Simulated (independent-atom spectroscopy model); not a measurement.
X-ray reflectivity of CaF₂ / TaN / CuO / Al₂O₃ / Si

Calculated: specular X-ray reflectivity by Parratt recursion with Névot-Croce roughness and Henke factors; no beam divergence or background; θ is the grazing angle of incidence, not 2θ. Photon energy 6930.3 eV; layers from the top.

```tsv
layer	density (g/cm³)	thickness (nm)	roughness of its top (nm)
CaF₂	2.97	3.83	0.18
TaN	12.91	14.9	0.77
CuO	6.27	7.72	0.79
Al₂O₃	3.71	2	0.48
Si	2.33	substrate	0.39
```

(θ (°), log₁₀ R): (0.090, -0.01), (0.130, -0.02), (0.170, -0.02), (0.210, -0.03), (0.250, -0.04), (0.290, -0.05), (0.330, -0.06), (0.370, -0.08), (0.410, -0.10), (0.450, -0.14), (0.490, -0.22), (0.530, -0.39), (0.570, -0.73), (0.610, -1.46), (0.650, -2.17), (0.690, -1.62), (0.730, -1.61), (0.770, -1.86), (0.810, -2.36), (0.850, -3.25), (0.890, -3.23), (0.930, -2.80), (0.970, -2.63), (1.010, -2.55), (1.050, -2.53), (1.090, -2.61), (1.130, -2.85), (1.170, -3.23), (1.210, -3.29), (1.250, -3.02), (1.290, -2.88), (1.330, -2.88), (1.370, -3.02), (1.410, -3.31), (1.450, -3.71), (1.490, -3.77), (1.530, -3.52), (1.570, -3.43), (1.610, -3.55), (1.650, -3.87), (1.690, -4.25), (1.730, -4.30), (1.770, -4.35), (1.810, -4.66), (1.850, -4.84), (1.890, -4.53), (1.930, -4.48), (1.970, -4.86), (2.010, -6.14), (2.050, -4.85), (2.090, -4.51), (2.130, -4.63), (2.170, -5.31), (2.210, -5.62), (2.250, -4.79), (2.290, -4.65), (2.330, -4.91), (2.370, -5.34), (2.410, -4.94), (2.450, -4.69)

The reflectivity stays below one half from 0.53° on. Away from its ends the grid shows 8 minima deeper than 0.02 in log₁₀ R, and log₁₀ R is -4.7 at 2.45°.
